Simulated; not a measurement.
CF3 on a (100) slab of Si$_{3}$N$_{4}$ (P6_3/m (No. 176)), 10 planes, outer planes Si (top) and Si (bottom), its top face closed with OH (H on the anions), its bottom face closed with OH (H on the anions), 1 a cell of 44.4 Å², relaxed and still whole (its atoms last):

```yaml
crystal:
  lattice:
    - [5.82262, 0.00000, 0.00000]
    - [0.00000, 7.61924, 0.00000]
    - [0.00000, 0.00000, 28.33145]
  atoms:
    - { symbol: Si, position: [0.37500, 0.52904, 0.36206] }
    - { symbol: Si, position: [0.87500, 0.52904, 0.36206] }
    - { symbol: N, position: [0.12500, 0.00000, 0.37904] }
    - { symbol: N, position: [0.62500, 0.00000, 0.37904] }
    - { symbol: N, position: [0.12500, 0.63509, 0.37983] }
    - { symbol: N, position: [0.62500, 0.63509, 0.37983] }
    - { symbol: N, position: [0.37500, 0.32009, 0.38679] }
    - { symbol: N, position: [0.87500, 0.32009, 0.38679] }
    - { symbol: Si, position: [0.12500, 0.20984, 0.40260] }
    - { symbol: Si, position: [0.62500, 0.20984, 0.40260] }
    - { symbol: Si, position: [0.12500, 0.81920, 0.41613] }
    - { symbol: Si, position: [0.62500, 0.81920, 0.41613] }
    - { symbol: N, position: [0.37500, 0.81500, 0.44972] }
    - { symbol: N, position: [0.87500, 0.81500, 0.44972] }
    - { symbol: N, position: [0.12084, 0.19018, 0.46376] }
    - { symbol: N, position: [0.62107, 0.19024, 0.46376] }
    - { symbol: Si, position: [0.37137, 0.18139, 0.49744] }
    - { symbol: Si, position: [0.87136, 0.18147, 0.49751] }
    - { symbol: Si, position: [0.37399, 0.78761, 0.51086] }
    - { symbol: Si, position: [0.87389, 0.78766, 0.51086] }
    - { symbol: N, position: [0.12371, 0.67718, 0.52744] }
    - { symbol: N, position: [0.62387, 0.67709, 0.52741] }
    - { symbol: N, position: [0.37220, 0.36219, 0.53522] }
    - { symbol: N, position: [0.87225, 0.36209, 0.53551] }
    - { symbol: N, position: [0.37371, 0.99764, 0.53252] }
    - { symbol: N, position: [0.87365, 0.99765, 0.53256] }
    - { symbol: Si, position: [0.12280, 0.46803, 0.55166] }
    - { symbol: Si, position: [0.62248, 0.46805, 0.55175] }
    - { symbol: O, position: [0.36092, 0.51698, 0.30355] }
    - { symbol: O, position: [0.86090, 0.51702, 0.30355] }
    - { symbol: H, position: [0.51115, 0.50574, 0.28846] }
    - { symbol: H, position: [0.01112, 0.50574, 0.28845] }
    - { symbol: H, position: [0.23101, 0.98498, 0.35069] }
    - { symbol: H, position: [0.73089, 0.98497, 0.35067] }
    - { symbol: H, position: [0.35079, 0.01685, 0.56767] }
    - { symbol: H, position: [0.85021, 0.01679, 0.56769] }
    - { symbol: O, position: [0.13838, 0.48253, 0.61030] }
    - { symbol: O, position: [0.63285, 0.48267, 0.61035] }
    - { symbol: H, position: [0.99017, 0.49857, 0.62590] }
    - { symbol: H, position: [0.48076, 0.49528, 0.62464] }
    - { symbol: C, position: [0.85797, 0.48685, 0.71203] }
    - { symbol: F, position: [0.03815, 0.52945, 0.73858] }
    - { symbol: F, position: [0.67988, 0.59129, 0.72086] }
    - { symbol: F, position: [0.80206, 0.31888, 0.71738] }
```

Level of theory: DFT PBE+D3(BJ), scalar-relativistic, plane waves, PAW. Cutoff 420 eV; k points 3×2×1 on the computed 44-atom cell (Γ-centred); Gaussian smearing, width 0.05 eV; collinear spin. The cell repeats along c with a dipole correction in the vacuum.

It binds with 0.15 eV a molecule against the clean slab and the free molecule (no zero-point or thermal terms); its shortest contact is C–H 2.56 Å. Take first-order desorption with no barrier to adsorption, no reaction on the face and an assumed prefactor of 10^13 s⁻¹.

Question: How long does a molecule stay at 300 K?

Answer: τ = ν⁻¹·exp(E/k_BT) with k_BT = 0.0259 eV: E/k_BT = 5.8, so τ ≈ 3×10^-11 s. At about one hit a site a second (10⁻⁶ mbar) the coverage is near τ × 1 s⁻¹, so a layer needs more than atmospheric pressure.

Question: Where does its peak lie in a desorption experiment heated at 1 K/s?

Answer: The peak obeys E/(k_B·T_p²) = (ν/β)·exp(−E/k_BT_p). Solving gives T_p ≈ 57 K (E/k_BT_p = 30.6). An error of 0.1 eV in E moves it by about 38 K, and larger molecules have larger prefactors, which lowers it.

Question: Is this physisorption or chemisorption?

Answer: The tightest contact, C–O 3.17 Å, is 2.23 times the sum of covalent radii, and deformation and lateral interaction add up to -0.05 eV; under 0.01 e cross the plane between them. This is physisorption.

Wall times, where recorded: PBE+D3(BJ) cell relaxation (14 atoms), 38 s on 4 threads; PBE+D3(BJ) single point (3 runs, 4 to 44 atoms), 25 s to 2.9 min each on 4 threads; PBE+D3(BJ) relaxation (4 runs, 4 to 44 atoms), 68 s to 51 min each on 1 to 4 threads. They ran on various AMD EPYC and Intel Xeon processors (where recorded). Launch command of the longest: `dft run input.yaml --threads 4 --pin off --max-ram 10240MiB --backend cpu --events-out ev --progress --plain --runs-dir out`. This isn't a like-for-like benchmark. Some hosts were shared with other jobs. The program was a development build.
